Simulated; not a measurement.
# WC-type RaB

Computed with an electronic-structure code (plane waves, PAW, 600 eV cutoff): PBE, scalar-relativistic, no spin polarisation, 10×10×10 k-mesh, Gaussian smearing of 0.05 eV; PAW files: the program's generated set soft_2.

```cif
data_structure
_symmetry_space_group_name_H-M 'P 1'
_symmetry_Int_Tables_number 1
_cell_length_a 4.3583
_cell_length_b 4.3583
_cell_length_c 3.7934
_cell_angle_alpha 90.000
_cell_angle_beta 90.000
_cell_angle_gamma 120.000
_cell_volume 62.40
loop_
_atom_site_label
_atom_site_type_symbol
_atom_site_fract_x
_atom_site_fract_y
_atom_site_fract_z
_atom_site_occupancy
Ra1 Ra 0.00000 0.00000 0.00000 1
B1 B 0.66667 0.33333 0.50000 1
```

This is a trial structure made by placing the elements on a prototype's sites, so it needn't be the stable form.

The cell above was scaled in volume, and shape and atoms were relaxed at each volume within its symmetry. Energies are counted from the cell above.

```json
{"V (Å³/atom)": "29.485", "ΔE (meV/atom)": "8.47", "P from the stress (GPa)": "1.62"}
{"V (Å³/atom)": "29.953", "ΔE (meV/atom)": "4.49", "P from the stress (GPa)": "1.14"}
{"V (Å³/atom)": "30.577", "ΔE (meV/atom)": "1.21", "P from the stress (GPa)": "0.57"}
{"V (Å³/atom)": "31.201", "ΔE (meV/atom)": "0.00", "P from the stress (GPa)": "0.05"}
{"V (Å³/atom)": "31.825", "ΔE (meV/atom)": "0.74", "P from the stress (GPa)": "-0.43"}
{"V (Å³/atom)": "32.449", "ΔE (meV/atom)": "3.28", "P from the stress (GPa)": "-0.87"}
{"V (Å³/atom)": "33.385", "ΔE (meV/atom)": "10.11", "P from the stress (GPa)": "-1.45"}
{"V (Å³/atom)": "34.321", "ΔE (meV/atom)": "20.07", "P from the stress (GPa)": "-1.94"}
```

**Question.** Do the energies and the pressures agree? Compare −ΔE/ΔV between neighbouring points (1 meV/Å³ = 0.1602 GPa) with the mean of their pressures.

**Answer.** 
| interval (Å³/atom) | −ΔE/ΔV (GPa) | mean P (GPa) |
| --- | --- | --- |
| 29.48 to 29.95 | 1.4 | 1.4 |
| 29.95 to 30.58 | 0.8 | 0.9 |
| 30.58 to 31.20 | 0.3 | 0.3 |
| 31.20 to 31.82 | -0.2 | -0.2 |
| 31.82 to 32.45 | -0.7 | -0.7 |
| 32.45 to 33.39 | -1.2 | -1.2 |
| 33.39 to 34.32 | -1.7 | -1.7 |
They differ by 0.02 GPa at most.

**Question.** What do the two routes give for V0, B0 and B0′?

**Answer.** A third-order Birch–Murnaghan fit of the energies: V0 = 31.26 Å³/atom, B0 = 25 GPa, B0′ = 3.4. A polynomial of P in ln V, with B = −dP/d ln V at P = 0: V0 = 31.26 Å³/atom, B0 = 25 GPa, B0′ = 3.6.

B0·V0 = 24.7 GPa × 31.26 Å³ = 4.82 eV/atom sets the scale: near the minimum ΔE ≈ ½ B0 V0 x², with x = V/V0 − 1, and a pressure of 0.25 GPa squeezes the volume by about 1 %. At the ends of the curve: x = −5.7 % predicts 7.8 meV/atom and the run gives 8.5; x = +9.8 % predicts 23.1 meV/atom and the run gives 20.1. Compression costs more and expansion less than the parabola says, since the crystal stiffens as it shrinks; B0′ measures that.

Spin–orbit coupling, which matters for such heavy elements, is left out. The cell is a metal with an odd number of electrons, and spin polarisation wasn't tried.

Wall time of the runs with 2 atoms in the input, where recorded: PBE fixed-volume relaxation (7 runs), 16 to 25 s each; PBE single point, 33 s. They ran on 2 threads (processor not recorded). Each time covers all that its run computed. The program was a development build.
